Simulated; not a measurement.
An input:

```yaml
crystal:
  lattice:
    - [3.2851535423, 0.0, 0.0]
    - [-1.6425767712, 2.845026423, 0.0]
    - [0.0, 0.0, 3.2293034843]
  atoms:
    - { symbol: P, position: [0.3333333333, 0.6666666667, 0.25] }
    - { symbol: P, position: [0.6666666667, 0.3333333333, 0.75] }
hamiltonian:
  xc: pbe
  pseudopotentials:
    kind: paw
    paw:
      P: "pseudopotentials/P.paw"
basis:
  ecutwfc: 420
  fft_grid_basis: typed
kpoints:
  mp_grid: { grid: [6, 6, 5], shift: [0, 0, 0] }
magnetization:
  spin_polarized: false
scf:
  occupations: { method: fermi_dirac, width: 0.1 }
```

Terminal output

```
Engine: dft, aarch64-unknown-linux-gnu
Pseudopotentials: kind: paw
Pseudopotential: P, paw, valence charge 5, recommended cutoff 420 eV (normal) 
Functional definition: PBE
  parameter kappa = 0.804
  parameter beta = 0.06672455060314922
  exchange = pbe_x(kappa = kappa, mu = beta*pi^2/3)
  correlation = pbe_c(beta = beta)
Crystal: 2 atoms, lattice volume = 30.182 Å³
Basis set: ecut = 420 eV, 611 PW (Γ)
Bands: 9, of which v1, the nominal top of the filled ones, is band 5 counted from 1 (4 counted from 0)
Symmetry: 24 space group operations
Space group: P63/mmc (ITA 194), of the structure as read, at distance tolerance 3.1e-5 Å
k-points: 21 of 180
Non-local potential: P, projectors of the file, l = 0: 2, l = 1: 2, l = 2: 2
PAW form: soft (Blöchl's): semilocal exchange-correlation on the pseudo side does not see the compensation charge
PAW one-centre angular grid: P, 110 points (default); XC on 64 Gauss nodes
Initial density: superposition of atomic densities (neutral atoms: chi_scale 0, normalization atom), corrected by the library's trained network
Initial wavefunctions: pseudopotential atomic-orbital guess
Functional: x = pbe(κ = 0.804, μ = 0.2195149727645171), c = pbe(β = 0.06672455060314922)
SCF iter   1: F=—  HF=-1510.629640 eV  |F-HF|=—  |Δ(HF+E_count)|=         —  Δρ=3.60e-3  dr2=1.18e-3  ethr=1.77e-3  ⟨swp⟩=5.6  Hψ=1503  notcnv=0
SCF iter   2: F=—  HF=-1510.630759 eV  |F-HF|=—  |Δ(HF+E_count)|=   1.12e-3  Δρ=2.10e-3  dr2=4.02e-4  ethr=1.18e-5  ⟨swp⟩=2.3  Hψ=451  notcnv=0
SCF iter   3: F=—  HF=-1510.631413 eV  |F-HF|=—  |Δ(HF+E_count)|=   6.55e-4  Δρ=1.31e-4  dr2=4.35e-6  ethr=4.02e-6  ⟨swp⟩=2.7  Hψ=292  notcnv=0
SCF iter   4: F=—  HF=-1510.631411 eV  |F-HF|=—  |Δ(HF+E_count)|=   2.45e-6  Δρ=5.37e-5  dr2=5.67e-7  ethr=4.35e-8  ⟨swp⟩=1.7  Hψ=234  notcnv=0
iter 5 did not close the SCF: its close was put off for the readings that it lacked (scf_convergence_deferred on its scf_iter line)
SCF iter   5: F=-1510.631411 eV  HF=-1510.631411 eV  |F-HF|=1.62e-8  |Δ(HF+E_count)|=   1.65e-7  Δρ=1.20e-5  dr2=3.54e-8  ethr=5.67e-9  ⟨swp⟩=2.6  Hψ=299  notcnv=0
SCF iter   6: F=-1510.631411 eV  HF=-1510.631411 eV  |F-HF|=6.82e-10  |Δ(HF+E_count)|=   1.20e-8  Δρ=2.50e-6  dr2=1.61e-9  ethr=3.54e-10  ⟨swp⟩=1.0  Hψ=513  notcnv=0
SCF 1 converged in 6 iterations: F = -1510.631411 eV  dr2 = 1.61e-9
SCF converged after 6 iterations
Free energy (F): -1510.631411 eV
Harris-Foulkes:  -1510.631411 eV  (|F-HF|=6.82e-10)
Internal energy: -1510.608861 eV  (E = F + TS)
E sigma→0 (E₀):  -1510.620136 eV
Entropy (-TS):   -0.022551 eV (-11.275 meV/atom)
Fermi energy:    10.578888 eV
--- Per-component energies (eV) ---
  E_band       = 39.364756
  E_kinetic    = 140.776184
  E_local      = -56.161140  (includes V_loc(G=0)·N_el)
  E_nonlocal   = 66.806319
  E_hartree    = 12.478012
  E_xc         = -123.269817
  E_vxc        = -122.157795  (∫ρ·V_xc dr)
  E_paw        = -1138.391458  (= ΣΔE_a)
  E_vpaw       = -14.854696  (= ΣTr[D̂ρ^β])
  E_aug_tail   = 0.000007  (compensation charges beyond the density's cutoff)
  E_ewald      = -412.846967
  E_smearing   = -0.022551  (= −TS)
  E_closure    = 0.000000  (closes the sum)
  Σ components = -1510.631411   (vs F -1510.631411, Δ=0.00e0)
```

Command:

```sh
dft run input.yaml --threads 4 --pin off --max-ram 8192MiB --backend cpu --events-out ev --progress --plain --runs-dir out
```

On 4 threads of Arm Neoverse V2 (shared host) this took about 0.19 s of wall time and 0.42 s of CPU time, with 0.24 GiB at the peak.
